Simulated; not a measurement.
Input:

Input:
```yaml
crystal:
  lattice:
    - [4.6980309458, 0.0, 0.0]
    - [0.0, 4.6980309458, 0.0]
    - [0.0, 0.0, 3.0926670741]
  atoms:
    - { symbol: Mg, position: [0.0, 0.0, 0.0] }
    - { symbol: Mg, position: [0.5, 0.5, 0.5] }
    - { symbol: F, position: [0.3035709291, 0.3035709291, 0.0] }
    - { symbol: F, position: [0.1964290709, 0.8035709291, 0.5] }
    - { symbol: F, position: [0.6964290709, 0.6964290709, 0.0] }
    - { symbol: F, position: [0.8035709291, 0.1964290709, 0.5] }
kpoints:
  mp_grid: { grid: [6, 6, 9] }
  band_path:
    path:
      - [[0.0, 0.0, 0.0], [0.0, 0.5, 0.0], [0.5, 0.5, 0.0], [0.0, 0.0, 0.0], [0.0, 0.0, 0.5], [0.0, 0.5, 0.5], [0.5, 0.5, 0.5], [0.0, 0.0, 0.5]]  # Γ-X-M-Γ-Z-R-A-Z
      - [[0.0, 0.5, 0.0], [0.0, 0.5, 0.5]]  # X-R
      - [[0.5, 0.5, 0.0], [0.5, 0.5, 0.5]]  # M-A
      - [VBM, CBM]
    npoints: 12
basis: { xc_grid: 2 }
hamiltonian:
  xc: pbe
  pseudopotentials: { kind: paw }
scf:
  n_extra_bands: 12
  convergence: { dr2_threshold: 0.0000000001 }
  occupations: { method: fixed }
checkpoint: { write: static.run }
output:
  forces: true
  stress: true
  eigenvalues: true
  cutoff_correction: 700 eV
  dos:
    e_range: [-15.0, 12.0]
    de: 0.05
    nscf_kmesh: { grid: [9, 9, 14] }
    projected: { site_lists: { cell: [F, Mg] } }
```

Output (shortened):

```
Pseudopotential: Mg, paw, valence charge 10
Pseudopotential: F, paw, valence charge 7
Functional definition: PBE
Crystal: 6 atoms, lattice volume = 68.260 Å³
Basis set: ecut = 420 eV, 1315 PW (Γ), exchange–correlation on 64×64×48 points (8 copies of the dense FFT grid, shifted against one another)
Bands: 36, of which v1, the nominal top of the filled ones, is band 24 counted from 1 (23 counted from 0)
Symmetry: 16 space group operations
Space group: P42/mnm (ITA 136), of the structure as read, at distance tolerance 4.1e-5 Å
k-points: 50 of 324
SCF iter   1: F=—  HF=-7091.110182 eV  |F-HF|=—  |Δ(HF+E_count)|=         —  Δρ=6.97e-4  dr2=2.13e-4  ethr=1.77e-3  ⟨swp⟩=4.9  Hψ=6711  notcnv=0  defer=482
preconditioner: auto → Resta (q_TF=auto, 2.573 Å⁻¹)
SCF iter   2: F=—  HF=-7091.110215 eV  |F-HF|=—  |Δ(HF+E_count)|=   3.24e-5  Δρ=3.93e-4  dr2=8.37e-5  ethr=4.43e-7  ⟨swp⟩=2.0  Hψ=3503  notcnv=0  defer=497
SCF iter   3: F=—  HF=-7091.110406 eV  |F-HF|=—  |Δ(HF+E_count)|=   1.91e-4  Δρ=2.12e-4  dr2=2.32e-5  ethr=1.74e-7  ⟨swp⟩=2.0  Hψ=2798  notcnv=0  defer=497
SCF iter   4: F=—  HF=-7091.110406 eV  |F-HF|=—  |Δ(HF+E_count)|=   1.26e-8  Δρ=5.46e-5  dr2=1.06e-6  ethr=4.82e-8  ⟨swp⟩=2.0  Hψ=2137  notcnv=0  defer=373
SCF iter   5: F=—  HF=-7091.110407 eV  |F-HF|=—  |Δ(HF+E_count)|=   8.92e-7  Δρ=3.47e-5  dr2=3.86e-7  ethr=2.21e-9  ⟨swp⟩=2.0  Hψ=2576  notcnv=0  defer=306
SCF iter   6: F=—  HF=-7091.110407 eV  |F-HF|=—  |Δ(HF+E_count)|=   6.16e-7  Δρ=6.59e-6  dr2=1.24e-8  ethr=8.04e-10  ⟨swp⟩=2.0  Hψ=2695  notcnv=0  defer=306
SCF iter   7: F=—  HF=-7091.110407 eV  |F-HF|=—  |Δ(HF+E_count)|=   1.79e-9  Δρ=1.04e-6  dr2=3.73e-10  ethr=2.58e-11  ⟨swp⟩=2.0  Hψ=2653  notcnv=0  defer=306
SCF iter   8: F=-7091.110407 eV  HF=-7091.110407 eV  |F-HF|=1.82e-12  |Δ(HF+E_count)|=  4.18e-11  Δρ=8.90e-8  dr2=2.58e-12  ethr=1.00e-12  ⟨swp⟩=10.6  Hψ=10286  notcnv=0
SCF 1 converged in 8 iterations: F = -7091.110407 eV  dr2 = 2.58e-12
NSCF: frozen V_eff on 40 k-points
NSCF: frozen V_eff on 40 k-points
NSCF: frozen V_eff on 27 k-points
NSCF: frozen V_eff on 5 k-points
NSCF: frozen V_eff on 5 k-points
NSCF: frozen V_eff on 5 k-points
NSCF: frozen V_eff on 5 k-points
NSCF: frozen V_eff on 5 k-points
NSCF: frozen V_eff on 124 k-points
NSCF: frozen V_eff on 120 k-points
SCF converged after 8 iterations
Free energy (F): -7091.110407 eV
Harris-Foulkes:  -7091.110407 eV  (|F-HF|=1.82e-12)
Internal energy: -7091.110407 eV  (E = F + TS)
E sigma→0 (E₀):  -7091.110407 eV
Estimated correction to a cutoff of 700 eV: -0.020990 eV
Fermi energy:    2.013776 eV
--- Per-component energies (eV) ---
  E_band       = -839.078153
  E_kinetic    = 985.196731
  E_local      = -5388.714037  (includes V_loc(G=0)·N_el)
  E_nonlocal   = 483.613929
  E_hartree    = 1944.961546
  E_xc         = -380.242168
  E_vxc        = -487.834379  (∫ρ·V_xc dr)
  E_paw        = -1387.945164  (= ΣΔE_a)
  E_vpaw       = -321.272013  (= ΣTr[D̂ρ^β])
  E_aug_tail   = 0.008441  (compensation charges beyond the density's cutoff)
  E_ewald      = -3347.989685
  E_smearing   =  0.000000  (= −TS)
  E_closure    =  0.000000  (closes the sum)
  Σ components = -7091.110407   (vs F -7091.110407, Δ=0.00e0)
  [band-id]    e_kinetic+e_local+e_nonlocal+2·e_hartree+e_vxc+e_vpaw+e_augmentation_tail = -839.078236   (vs E_band -839.078153, Δ=-8.32e-5)
--- Forces (eV/Å), atoms counted from 1 ---
  atom   1  Mg     0.00000000     0.00000000     0.00000000
  atom   2  Mg     0.00000000     0.00000000     0.00000000
  atom   3  F     -0.00004996    -0.00004996     0.00000000
  atom   4  F      0.00004996    -0.00004996     0.00000000
  atom   5  F      0.00004996     0.00004996     0.00000000
  atom   6  F     -0.00004996     0.00004996     0.00000000
  max |Σ_I F_I| component: 2.71e-19 eV/Å
--- Stress (GPa, compression-positive) ---
        0.015550       0.000000       0.000000
        0.000000       0.015550       0.000000
        0.000000       0.000000       0.019654
  P = ⅓ Tr σ = 0.0169 GPa (0.169 kbar)
--- Band table (eV; the first three rows and the last of 50) ---
  k-point 0: bands = ["-69.0063", "-69.0056", "-35.7819", "-35.7819", "-35.7580", "-35.7580", "-35.7532", "-35.7504", "-18.5630", "-17.8184", "-17.8184", "-17.7640", "-1.8790", "-0.3014", "0.0324", "0.0324", "0.2112", "0.2268", "0.8506", "0.8506", "1.3001", …
  k-point 1: bands = ["-69.0060", "-69.0054", "-35.7808", "-35.7808", "-35.7579", "-35.7579", "-35.7575", "-35.7549", "-18.5215", "-17.8118", "-17.8118", "-17.7683", "-1.8050", "-0.2234", "0.0700", "0.0700", "0.0975", "0.1854", "0.7447", "0.7447", "1.0760", …
  k-point 2: bands = ["-69.0054", "-69.0049", "-35.7779", "-35.7779", "-35.7682", "-35.7662", "-35.7577", "-35.7577", "-18.4072", "-17.7951", "-17.7951", "-17.7880", "-1.5975", "-0.1607", "0.0010", "0.0430", "0.1488", "0.1488", "0.5205", "0.5205", "0.5683", …
  k-point 49: bands = ["-69.0041", "-69.0041", "-35.7878", "-35.7878", "-35.7720", "-35.7720", "-35.7578", "-35.7578", "-17.9647", "-17.9647", "-17.8008", "-17.8008", "-1.5417", "-1.5417", "-0.8034", "-0.8034", "0.6011", "0.6011", "0.6736", "0.6736", …
```

Cost: very roughly 50 core-seconds on shared cores.

Space group P4_2/mnm (rutile). Symmetry was held in the PBE relaxation.

Potentials: the later of the program's two PAW sets.

The program is a plane-wave DFT code.
